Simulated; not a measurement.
TaP:
```cif
data_P2Ta2
_chemical_formula_sum 'Ta2 P2'
_space_group_name_H-M_alt 'P 1'
_space_group_IT_number 1
_cell_length_a 6.06743
_cell_length_b 6.06743
_cell_length_c 6.06743
_cell_angle_alpha 148.525
_cell_angle_beta 148.525
_cell_angle_gamma 45.110
loop_
_space_group_symop_operation_xyz
  'x, y, z'
loop_
_atom_site_label
_atom_site_type_symbol
_atom_site_fract_x
_atom_site_fract_y
_atom_site_fract_z
_atom_site_occupancy
Ta1 Ta 0.99933 0.49933 0.50000 1
Ta2 Ta 0.24933 0.24933 0.00000 1
P1 P 0.41667 0.91667 0.50000 1
P2 P 0.66667 0.66667 0.00000 1
```

Relaxed with LDA.

### Question
Decompose the optical modes at the zone centre into irreducible representations, and say which are infrared and Raman allowed.

### Answer
Point group 4mm: Γ_opt = A1 + 2B1 + 3E. Infrared: A1, E. Raman: A1, B1, E.

### Question
Assign frequencies (DFPT, the unnamed program at the LDA level (PAW)).

### Answer
E 147, B1 191, E 338, A1 375, E 386, B1 415 cm⁻¹.

Subscripts of B labels follow the axes of the standard setting.

Space group I4_1md. The workflow started from a Materials Project entry (that database holds measured and hypothetical structures alike); the Crystallography Open Database copy checked does not list it. COD files the formula under space group No. 141, so this cell is another polymorph or a model. Its standing as an ambient phase is unchecked. The cell was relaxed with LDA under the symmetry of its start; of distortions, only those at the zone centre were tested. No spin polarisation was allowed. A small band overlap can be real or an error of a semilocal functional. As this level gives no gap, phonon frequencies hold no LO–TO term and depend on the k-mesh and smearing (Fermi–Dirac, 0.1 eV here). Spin–orbit coupling is left out wherever it is not named.

Potentials: the earlier of the program's two PAW sets. The files were generated under PBE; for other functionals the program regenerates the frozen cores, and for LDA and PBEsol the local potential too.
